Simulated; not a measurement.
Monolayer Nb2F2N (M2XT2 MXene (fcc sites)-type, P-3m1 in the vacuum cell, 5 atoms) under equal strain ε along x and y, atoms relaxed, PBE in a plane-wave PAW code. Strained cells keep size and symmetry, so buckling is not allowed; words on stability below refer to the unstrained layer.

```csv
ε (%),tension xx (N/m)
-4,-12.19
-2,-5.21
0,0.00
2,?
4,8.36
```

**Question.** Fit the shown tensions and predict the withheld one.

**Answer.** A parabola gives σ = 0.18 + 255.4ε + (-1289)ε² N/m, whose slope estimates C11 + C12. At ε = 0.02 that is 4.77 N/m. The run itself gave 5.04 N/m.

The layer was typed in or built on a layer type; whether it exists free-standing was not checked. The PBE relaxation kept the symmetry of its start; whether a distortion lowers the energy is not shown. The workflow began spin-polarised and lost its moments.

Potentials: the later of the program's two PAW sets.
